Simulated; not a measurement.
Given:

PdF₃:
```
CELL_PARAMETERS angstrom
      2.51601     1.45262     4.70361
     -2.51601     1.45262     4.70361
      0.00000    -2.90524     4.70361
ATOMIC_POSITIONS crystal
  Pd 0.00000 0.00000 0.00000
  Pd 0.50000 0.50000 0.50000
  F  0.60076 0.25000 0.89924
  F  0.39924 0.75000 0.10076
  F  0.89924 0.60076 0.25000
  F  0.10076 0.39924 0.75000
  F  0.25000 0.89924 0.60076
  F  0.75000 0.10076 0.39924
```
The run is spin-polarised.

This is the r²SCAN-relaxed structure.

Problem. All from DFT-r²SCAN with PAW potentials, unless another level is named. Predict the magnetic order.

Solution. ferromagnetic.

Space group R-3c. The first step of the workflow began from a Materials Project structure, measured or hypothetical; the Crystallography Open Database files this formula in space group No. 167, but the cells were not matched. Whether it is the stable phase at ambient conditions was not checked. Symmetry was held in the r²SCAN relaxation; its stability against distortions is not shown here. It keeps the two Pd sites equivalent, whereas real PdF₃ is mixed-valent, Pd(II)Pd(IV)F₆. The final state is ferromagnetic, chosen from 5 collinear starts compared on coarse meshes (ties went to the first, and starts can fall back to one state), not a proven ground state. Other orbital occupations within this spin state were not tried. No Hubbard U is applied.

Potentials: the later of the program's two PAW sets.
